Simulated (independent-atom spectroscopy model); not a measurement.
**Angle-resolved photoemission from 1.9 nm La on Si**

Calculated: angle-resolved photoelectron peak ratio of a uniform film on a substrate, with effective attenuation lengths from TPP-2M inelastic mean free paths (nominal band gaps) corrected for elastic scattering by the single-scattering albedo, Dirac-Hartree-Slater cross sections, magic-angle geometry in the dipole approximation. Angles are from the surface normal. Film La (5.63 g/cm³) on Si (2.33 g/cm³), photon energy 9251.7 eV, peaks La 2p3/2 (film) and Si 1s (substrate).

Attenuation lengths: 5.35 nm for the film peak in the film, 9.74 nm for the substrate peak in the film and 12.1 nm in the substrate.

The ratio is R = R∞·[1 − exp(−d/(L_f cos θ))]/exp(−d/(L_s cos θ)), with L_f and L_s the first two lengths and R∞ = 2.478 the ratio of the bulk signals, which holds the third.

```
emission angle (°)  film/substrate ratio
                 0                 0.901
                10                 0.915
                20                 0.960
                30                  1.04
                40                  1.19
                45                  1.29
                50                  1.43
                55                  1.61
```
